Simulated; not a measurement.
**Question.** ZnO in space group P6_3mc (No. 186; Pearson symbol hP12) is relaxed with HSE06 in a plane-wave PAW code. What lattice parameters of the conventional cell result?

**Answer.** a = 3.237 Å, c = 15.784 Å.

**Question.** Give the free coordinates with the occupied sites.

**Answer.** In one choice of origin and axes:

```json
[
 {"atom": "Zn", "site": "2a", "symmetry": "3m.", "x": "0.0000", "y": "0.0000", "z": "0.4999"},
 {"atom": "Zn", "site": "2b", "symmetry": "3m.", "x": "0.3333", "y": "0.6667", "z": "0.3336"},
 {"atom": "Zn", "site": "2b", "symmetry": "3m.", "x": "0.3333", "y": "0.6667", "z": "0.6667"},
 {"atom": "O", "site": "2a", "symmetry": "3m.", "x": "0.0000", "y": "0.0000", "z": "0.3746"},
 {"atom": "O", "site": "2b", "symmetry": "3m.", "x": "0.3333", "y": "0.6667", "z": "0.2079"},
 {"atom": "O", "site": "2b", "symmetry": "3m.", "x": "0.6667", "y": "0.3333", "z": "0.0410"}
]
```

**Question.** Is it a metal or does it have a gap at this level?

**Answer.** A gap of 2.42 eV, direct.

A made-up cell: these elements were put on the sites of a structure type. Its sites differ from those of the usual phase in this space group: another stacking or structure type. The HSE06 relaxation kept the symmetry of its start; whether a distortion lowers the energy is not shown. The hybrid was solved on a coarse mesh, the path and, where they were found, the r²SCAN edge points; its band edges are the extreme levels among these.

Potentials: the later of the program's two PAW sets.
